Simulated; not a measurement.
Relaxed-ion elastic tensor of AlCo (rock salt, Fm-3m) in GPa (Voigt order), DFT-r²SCAN with PAW potentials; density 5.38 g/cm³, 13.25 Å³ per atom.

```
 291  50.7  50.7   0.0   0.0   0.0
50.7   291  50.7   0.0   0.0   0.0
50.7  50.7   291   0.0   0.0   0.0
 0.0   0.0   0.0  -103   0.0   0.0
 0.0   0.0   0.0   0.0  -103   0.0
 0.0   0.0   0.0   0.0   0.0  -103
```

Q: Is the crystal mechanically stable?

A: No: the smallest eigenvalue of C is -103 GPa.

The start of the workflow was typed in or built on a structure type; neither database checked (COD, Materials Project) lists it. It is a hypothetical structure: real AlCo has the CsCl (B2) structure. The r²SCAN relaxation kept the symmetry of its start. At this level the phase is mechanically unstable. The workflow began spin-polarised and lost its moments. The cell computed holds one magnetic atom, so no antiferromagnetic order was within reach. Its formation energy is positive at this level. As this level gives no gap, shear constants depend on the k-mesh and smearing (Fermi–Dirac, 0.1 eV here).

Potentials: the earlier of the program's two PAW sets. The files were generated under PBE; for other functionals the program regenerates the frozen cores, and for LDA and PBEsol the local potential too.
